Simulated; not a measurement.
A starting guess for MoW:

```xyz
2
Lattice="3.1558 0.0000 0.0000 0.0000 3.1558 0.0000 0.0000 0.0000 3.1558" Properties=species:S:1:pos:R:3 pbc="T T T"
Mo     0.0000     0.0000     0.0000
W      1.5779     1.5779     1.5779
```

Question: What pressure does the unnamed program at the r²SCAN level (PAW) find here?

Answer: 1.2 GPa.

Question: Cell and atoms are relaxed under the start's symmetry. What changes?

Answer: The volume grows by 0.4 % and the energy changes by 0 meV/atom; space group Pm-3m. Structure at the end of this first relaxation, on a coarse k-mesh:
```xyz
2
Lattice="3.1603 0.0000 0.0000 0.0000 3.1603 0.0000 0.0000 0.0000 3.1603" Properties=species:S:1:pos:R:3 pbc="T T T"
Mo     0.0000     0.0000     0.0000
W      1.5801     1.5801     1.5801
```

The start of the workflow was typed in or built on a structure type; neither database checked (COD, Materials Project) lists it. Whether it is the stable phase at ambient conditions was not checked. The cell was relaxed with r²SCAN under the symmetry of its start; its stability against distortions is not shown here. The run is not spin-polarised. Scalar-relativistic: spin–orbit coupling is off unless named, which matters more the heavier the elements.

Potentials: the earlier of the program's two PAW sets. The files were generated under PBE; for other functionals the program regenerates the frozen cores, and for LDA and PBEsol the local potential too.
